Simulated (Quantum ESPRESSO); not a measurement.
**Band energies of BN**

```
CELL_PARAMETERS angstrom
      2.50223     0.00000     0.00000
     -1.25112     2.16699     0.00000
      0.00000     0.00000     6.76565
ATOMIC_POSITIONS crystal
  B  0.00000 0.00000 0.00000
  B  0.33333 0.66667 0.50000
  N  0.33333 0.66667 0.00000
  N  0.66667 0.33333 0.50000
```

LDA (pw.x of Quantum ESPRESSO, ONCV potentials, without SOC); path ΓMKΓALHA,LM,KH; energies in eV from the valence-band maximum.

```
k (1/Å)  point  band 4  band 5  band 6  band 7  band 8  band 9  band 10  band 11
-------  -----  ------  ------  ------  ------  ------  ------  -------  -------
0.00         Γ   -4.29   -1.43   -1.43   -1.33   -1.33    4.79     9.70    11.51
0.33             -3.97   -2.44   -2.34   -1.90   -1.81    5.25     9.56    11.23
0.78             -5.46   -4.38   -3.22   -3.12   -2.62    6.89     8.06     8.90
1.23             -8.31   -4.13   -4.03   -2.03   -0.94    4.89     5.94     9.06
1.45         M   -8.83   -4.25   -4.15   -1.31   -0.73    4.24     5.33     9.65
1.55             -8.81   -4.35   -4.25   -1.28   -0.71    4.26     5.33     9.78
1.97             -8.37   -6.12   -6.00   -0.70   -0.24    4.42     5.05    11.77
2.29         K   -7.99   -7.15   -7.07   -0.16   -0.02    4.38     4.72    12.42
2.39             -8.02   -7.03   -6.93   -0.32   -0.01    4.44     4.77    12.35
2.71             -7.59   -5.95   -5.85   -1.77   -0.63    5.51     5.76    10.08
3.12             -5.47   -4.11   -4.02   -3.92   -2.39    7.30     7.93     8.55
3.54             -3.79   -2.88   -2.79   -2.20   -2.11    5.49     9.44    11.41
3.86             -4.26   -1.53   -1.48   -1.44   -1.38    4.84     9.69    11.48
3.96         Γ   -4.29   -1.43   -1.43   -1.33   -1.33    4.79     9.70    11.51
4.31             -5.01   -1.43   -1.43   -1.33   -1.33    6.20     8.00    11.52
4.43         A   -5.37   -1.43   -1.43   -1.33   -1.33    7.07     7.10    11.52
4.74             -5.07   -2.30   -2.21   -1.84   -1.75    7.35     7.37    11.34
5.05             -4.43   -4.11   -4.11   -2.74   -2.65    7.81     7.84    10.60
5.46             -7.29   -3.83   -3.74   -2.41   -2.33    6.36     6.40     9.86
5.87         L   -8.87   -4.25   -4.16   -1.02   -0.93    4.52     4.57     9.91
6.19             -8.69   -5.05   -4.96   -0.80   -0.71    4.57     4.63    10.96
6.61             -8.06   -7.00   -6.92   -0.16   -0.06    4.50     4.56    11.25
6.71         H   -7.99   -7.16   -7.08   -0.10    0.00    4.46     4.53    11.20
6.99             -7.93   -6.49   -6.41   -0.64   -0.55    4.92     4.99    11.40
7.27             -7.03   -5.33   -5.25   -1.96   -1.87    6.26     6.32    11.08
7.64             -4.90   -3.77   -3.69   -3.56   -3.47    7.89     7.90    10.55
8.01             -4.94   -2.60   -2.51   -2.05   -1.96    7.45     7.48    11.40
8.29             -5.34   -1.51   -1.47   -1.42   -1.38    7.10     7.12    11.51
8.39         A   -5.37   -1.43   -1.43   -1.33   -1.33    7.07     7.10    11.52
8.39         L   -8.87   -4.25   -4.16   -1.02   -0.93    4.52     4.57     9.91
8.57             -8.85   -4.25   -4.15   -1.17   -0.82    4.31     4.94     9.84
8.85         M   -8.83   -4.25   -4.15   -1.31   -0.73    4.24     5.33     9.65
8.85         K   -7.99   -7.15   -7.07   -0.16   -0.02    4.38     4.72    12.42
9.31         H   -7.99   -7.16   -7.08   -0.10    0.00    4.46     4.53    11.20
```

The LDA gap is indirect, 4.24 eV, from H to M; the smallest direct gap is 4.40 eV. Another valence extremum on the path lies within 0.02 eV, too close to call.

Geometry of the Materials Project entry, not relaxed at this level.

This is not the ordinary phase of the substance; no match was found in the copy of COD used, and its stability was not checked.

The distance between layers or molecules is the database entry's, not relaxed here. Functionals without dispersion can leave it too large, which widens gaps and weakens the response across layers: the numbers belong to this cell.
